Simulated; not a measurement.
TeO2:
```yaml
crystal:
  lattice:
    - [4.84360, 0.00000, 0.00000]
    - [0.00000, 4.84605, 0.00000]
    - [0.00000, 0.00000, 7.70383]
  atoms:
    - { symbol: Te, position: [0.72004, 0.47011, 0.62500] }
    - { symbol: Te, position: [0.77996, 0.52989, 0.12500] }
    - { symbol: Te, position: [0.27996, 0.97011, 0.87500] }
    - { symbol: Te, position: [0.22004, 0.02989, 0.37500] }
    - { symbol: O, position: [0.11093, 0.26185, 0.19098] }
    - { symbol: O, position: [0.38907, 0.73815, 0.69098] }
    - { symbol: O, position: [0.88907, 0.76185, 0.30902] }
    - { symbol: O, position: [0.61093, 0.23815, 0.80902] }
    - { symbol: O, position: [0.98794, 0.13871, 0.55902] }
    - { symbol: O, position: [0.51206, 0.86129, 0.05902] }
    - { symbol: O, position: [0.01206, 0.63871, 0.94098] }
    - { symbol: O, position: [0.48794, 0.36129, 0.44098] }
```

Relaxed with plane-wave PAW r²SCAN. Indices refer to the conventional cell of P4_12_12, a = b = 4.8448 Å, c = 7.7038 Å, α = β = γ = 90.00°.

Task: Simulate the powder diffraction pattern (Cu Kα, λ = 1.54184 Å; lines above 1 %) up to 2θ = 90°.

Result: Simulated powder pattern, Cu Kα, λ = 1.54184 Å (kinematic, ideal powder, no thermal factors, no anomalous dispersion; the 30 strongest lines at most, above 1 %, up to 2θ = 90°):

| 2θ (°) | d (Å) | I/Imax (%) | hkl |
|---|---|---|---|
| 21.67 | 4.101 | 8.7 | (101) |
| 26.01 | 3.426 | 74 | (110) |
| 28.51 | 3.130 | 12 | (111) |
| 29.63 | 3.015 | 100 | (102) |
| 37.11 | 2.422 | 19 | (200) |
| 38.98 | 2.311 | 2.1 | (201) |
| 43.38 | 2.086 | 5.2 | (211) |
| 47.19 | 1.926 | 7.6 | (004) |
| 48.19 | 1.888 | 56 | (212) |
| 53.50 | 1.713 | 8.9 | (220) |
| 54.67 | 1.679 | 19 | (114) |
| 54.91 | 1.672 | 3.2 | (221) |
| 55.49 | 1.656 | 4.0 | (213) |
| 58.38 | 1.581 | 3.6 | (301) |
| 60.42 | 1.532 | 11 | (310) |
| 61.51 | 1.508 | 13 | (204) |
| 61.73 | 1.503 | 2.7 | (311) |
| 62.35 | 1.489 | 11 | (302) |
| 65.50 | 1.425 | 2.6 | (223) |
| 68.65 | 1.367 | 2.0 | (303) |
| 71.24 | 1.324 | 2.7 | (321) |
| 71.74 | 1.316 | 3.2 | (313) |
| 74.07 | 1.280 | 6.1 | (224) |
| 74.84 | 1.269 | 8.6 | (322) |
| 76.80 | 1.241 | 7.8 | (106) |
| 80.03 | 1.199 | 9.3 | (314) |
| 80.71 | 1.191 | 2.2 | (323) |
| 83.16 | 1.162 | 3.1 | (411) |
| 86.62 | 1.124 | 5.1 | (412) |
| 88.52 | 1.105 | 8.1 | (216) |

The workflow started from a Materials Project entry (that database holds measured and hypothetical structures alike); the Crystallography Open Database files this formula in space group No. 92, but the cells were not matched. Its standing as an ambient phase is unchecked. Symmetry was held in the r²SCAN relaxation; its stability against distortions is not shown here. Point labels and valley counts follow the cell and symmetry of the run, lower than the named group. Scalar-relativistic: spin–orbit coupling is off unless named, which matters more the heavier the elements.

Potentials: the later of the program's two PAW sets.
